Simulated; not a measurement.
**Ga3B2As and its competing phases**

Computed with DFT PBE, scalar-relativistic, plane waves, PAW. All cells share a 420 eV cutoff and Γ-centred k meshes spaced at most about 0.3 Å⁻¹ (about 0.25 or finer for metals, 2π included). No spin polarisation.

Energies over the elements count from the elements' standard structures at the same level, with no fitted energy shifts.

These are static total energies at zero pressure. The reference form of As is held partly by dispersion forces, which this level lacks.

The competitors are the elements and 4 reference phases of this chemical system (from databases or known types: B6As, BAs, Ga3As, GaAs), relaxed at the same level; other known phases may be missing.

The candidate was reached from: CsCu3O2 type (P-3m1).

```
Ga B As
1.0
     6.51584    0.00000    0.00000
    -3.25792    5.64288    0.00000
     0.00000    0.00000    2.71865
Ga B As
3 2 1
Direct
  0.50000 0.50000 0.00000
  0.00000 0.50000 0.00000
  0.50000 0.00000 0.00000
  0.66667 0.33333 0.69548
  0.33333 0.66667 0.30452
  0.00000 0.00000 0.50000
```

Q: Into what would it decompose?

A: Its formation energy is 0.653 eV/atom. The lowest competing mixture at this composition is this:

```tsv
phase	space group	source	share of atoms	ΔE_f (eV/atom)
Ga	-	element	0.3889	-0.0013
B6As	R-3m (No. 166)	Materials Project	0.3889	-0.174
GaAs	F-43m (No. 216)	COD	0.2222	-0.352
```

The lowest database cell of Ga (-0.0013) lies slightly below the reference, hence the non-zero entry.

The mixture lies at -0.146 eV/atom, and the candidate lies 0.80 eV/atom above it. The candidate matches no cell in the subsets of the Crystallography Open Database and the Materials Project at hand. A phase this far over the hull is unlikely to be made.
